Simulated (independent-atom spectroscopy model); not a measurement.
## X-ray reflectivity of Ag / In₂O₃ / SnO₂ / SiC

Simulated: specular X-ray reflectivity by Parratt recursion with Névot-Croce roughness and Henke factors; no beam divergence or background; θ is the grazing angle of incidence, not 2θ. Photon energy 6930.3 eV; layers from the top.

```
layer  density (g/cm³)  thickness (nm)  roughness of its top (nm)
   Ag             9.29            2.92                       0.53
In₂O₃             6.72            24.6                       0.94
 SnO₂             6.76            48.2                        0.9
  SiC             3.21       substrate                          1
```

(θ (°), log₁₀ R): (0.070, -0.02), (0.090, -0.02), (0.110, -0.03), (0.130, -0.03), (0.150, -0.04), (0.170, -0.04), (0.190, -0.05), (0.210, -0.05), (0.230, -0.06), (0.250, -0.07), (0.270, -0.08), (0.290, -0.09), (0.310, -0.10), (0.330, -0.12), (0.350, -0.14), (0.370, -0.17), (0.390, -0.23), (0.410, -0.34), (0.430, -0.50), (0.450, -0.65), (0.470, -0.75), (0.490, -0.88), (0.510, -0.94), (0.530, -1.07), (0.550, -1.10), (0.570, -1.22), (0.590, -1.25), (0.610, -1.31), (0.630, -1.43), (0.650, -1.41), (0.670, -1.53), (0.690, -1.58), (0.710, -1.58), (0.730, -1.72), (0.750, -1.72), (0.770, -1.75), (0.790, -1.89), (0.810, -1.87), (0.830, -1.91), (0.850, -2.05), (0.870, -2.02), (0.890, -2.06), (0.910, -2.20), (0.930, -2.17), (0.950, -2.20), (0.970, -2.35), (0.990, -2.33), (1.010, -2.35), (1.030, -2.49), (1.050, -2.49)

The reflectivity stays below one half from 0.41° on. Away from its ends the grid shows 4 minima deeper than 0.02 in log₁₀ R, and log₁₀ R is -2.5 at 1.05°. Above the critical angle this step would barely resolve the fastest fringes.
